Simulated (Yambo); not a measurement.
SnF4 (space group I4/mmm, No. 139); a = b = c = 4.992 Å, α = β = 131.05°, γ = 71.73°. With the G0W0 scissor the direct gap on the mesh is 6.58 eV. Axes are Cartesian, with cell vectors (Å) (-2.07, 2.07, 4.05), (2.07, -2.07, 4.05), (2.07, 2.07, -4.05).

Problem. Can the lowest exciton of this BSE run be trusted, and with what binding energy? (Yambo, PBEsol bands; 8×8×8 mesh, 12 valence and 1 conduction bands, static screening with 45 bands and a 3 Ry block, scissor 3.27 eV, Tamm-Dancoff.)

Solution. The two meshes tried agree. These are vertical excitations (zero momentum); the indirect quasiparticle gap, about 6.34 eV, is smaller than the direct one (6.58 eV on the GW mesh). The lowest state lies at 5.20 eV (strong for light along x, 2 states within 2 meV), the direct quasiparticle gap on this mesh at 6.58 eV. Its binding energy, counted from that gap, is 1.38 eV; it spreads over about 100 k points of the mesh. On a 4×4×4 mesh the same difference is 1.46 eV. The scissor comes from a G0W0 run whose convergence isn't established. Spin-orbit splittings are left out.

The standard potential for Sn keeps a d shell in the valence without the s and p states of that shell. In tests on such compounds this moved G0W0 gaps by up to about 0.9 eV, so absolute quasiparticle energies here are unreliable; differences between settings are what counts.

Geometry relaxed with PBE+D3(BJ).
